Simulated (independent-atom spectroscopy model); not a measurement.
**X-ray reflectivity of Hf / W / Ta / AlAs / Si**

Calculated: specular X-ray reflectivity by Parratt recursion with Névot-Croce roughness and Henke factors; no beam divergence or background; θ is the grazing angle of incidence, not 2θ. Photon energy 8047.8 eV; layers from the top.

```
layer  density (g/cm³)  thickness (nm)  roughness of its top (nm)
   Hf            12.23            7.89                       0.86
    W            16.78             4.4                       0.55
   Ta            14.23            3.83                       0.91
 AlAs             3.25            2.09                       0.14
   Si             2.33       substrate                       0.27
```

(θ (°), log₁₀ R): (0.100, -0.02), (0.150, -0.03), (0.200, -0.04), (0.250, -0.05), (0.300, -0.07), (0.350, -0.09), (0.400, -0.14), (0.450, -0.25), (0.500, -0.67), (0.550, -2.06), (0.600, -1.21), (0.650, -1.34), (0.700, -1.92), (0.750, -2.13), (0.800, -1.94), (0.850, -2.09), (0.900, -2.64), (0.950, -3.11), (1.000, -2.62), (1.050, -2.50), (1.100, -2.72), (1.150, -3.41), (1.200, -4.32), (1.250, -3.23), (1.300, -2.99), (1.350, -3.06), (1.400, -3.30), (1.450, -3.52), (1.500, -3.50), (1.550, -3.47), (1.600, -3.60), (1.650, -3.94), (1.700, -4.26), (1.750, -4.06), (1.800, -3.84), (1.850, -3.79), (1.900, -3.84), (1.950, -3.94), (2.000, -4.01), (2.050, -4.06)

The reflectivity stays below one half from 0.5° on. Away from its ends the grid shows 6 minima deeper than 0.02 in log₁₀ R, and log₁₀ R is -4.1 at 2.05°.
